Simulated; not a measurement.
## BaReH6: balancing the decomposition

Computed with DFT PBE, scalar-relativistic, plane waves, PAW. All cells share a 420 eV cutoff and Γ-centred k meshes spaced at most about 0.3 Å⁻¹ (about 0.25 or finer for metals, 2π included). No spin polarisation.

Formation energies are uncorrected and refer to the elements' standard structures at the same level (H₂ as a molecule).

All energies are static (0 K, no zero-point motion). Weakly bound directions are ill-defined at this level, which has no dispersion term (BaReH6 P4/mmm). These runs have no spin–orbit coupling, which can matter for Re. With hydrogen, zero-point motion can shift formation energies by some tens of meV/atom.

A trial structure of BaReH6 (reached from: CeGa6Pd type (P4/mmm); relaxed: space group P4/mmm (No. 123), a = 3.065 Å, c = 10.257 Å) has a formation energy of 0.250 eV/atom. At its composition the lowest mixture among the elements and 2 reference phases computed alike (others may be missing) consists of these:

```csv
phase,source,ΔE_f (eV/atom)
Re (solid),element,-0.002
BaH2 (Pnma),Materials Project,-0.511
BaReH9 (P6_3/mmc),Materials Project,-0.286
```

The lowest database cell of Re (-0.002) lies slightly below the reference, hence the non-zero entry.

**Question.** Write the balanced decomposition and find its energy per atom, per formula unit and per mole of formula units.

**Answer.** Balancing Ba, Re and H gives 7 BaReH6 → 3 Re + 3 BaH2 + 4 BaReH9. The left side holds 56 atoms, and the products take 3/56 (Re), 9/56 (BaH2) and 44/56 (BaReH9) of them. The mixture therefore lies at 3/56 × (-0.002) + 9/56 × (-0.511) + 44/56 × (-0.286) = -0.307 eV/atom. The reaction energy is -0.307 − (0.250) = -0.557 eV/atom. Times 8 atoms that is -4.456 eV per BaReH6, and times 96.485 it is -430 kJ per mole of BaReH6. Decomposition is downhill, so the trial structure is unstable against this mixture.
